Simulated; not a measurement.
**From formation energies to a reaction energy: Cd4InO**

The calculation used DFT PBE, scalar-relativistic, plane waves, PAW. Settings: cutoff 420 eV, Γ-centred meshes spaced at most about 0.3 Å⁻¹, and about 0.25 Å⁻¹ or finer for metals (2π included), Gaussian smearing. Spin is collinear in cells that carry moments; the others ran without spin or lost their moments.

Formation energies are uncorrected and refer to the elements' standard structures at the same level (O₂ as a molecule).

These are static total energies at zero pressure. Another magnetic order may lie lower.

A trial structure of Cd4InO (reached from: random cell; relaxed: space group P6/mmm (No. 191), a = 5.137 Å, c = 5.703 Å) has a formation energy of 0.092 eV/atom. At its composition the lowest mixture among the elements and 8 reference phases computed alike (others may be missing) consists of these:

| phase | source | ΔE_f (eV/atom) |
| --- | --- | --- |
| Cd (solid) | element | -0.006 |
| In (solid) | element | -0.002 |
| In2O3 (Ia-3) | Materials Project | -1.556 |

The lowest database cells of Cd (-0.006) and In (-0.002) lie slightly below the reference, hence the non-zero entries.

Problem. Write the balanced decomposition and find its energy per atom, per formula unit and per mole of formula units.

Solution. Balancing Cd, In and O gives 3 Cd4InO → 12 Cd + In + In2O3. The left side holds 18 atoms, and the products take 12/18 (Cd), 1/18 (In) and 5/18 (In2O3) of them. The mixture therefore lies at 12/18 × (-0.006) + 1/18 × (-0.002) + 5/18 × (-1.556) = -0.436 eV/atom. The reaction energy is -0.436 − (0.092) = -0.528 eV/atom. Times 6 atoms that is -3.168 eV per Cd4InO, and times 96.485 it is -306 kJ per mole of Cd4InO. Decomposition is downhill, so the trial structure is unstable against this mixture.
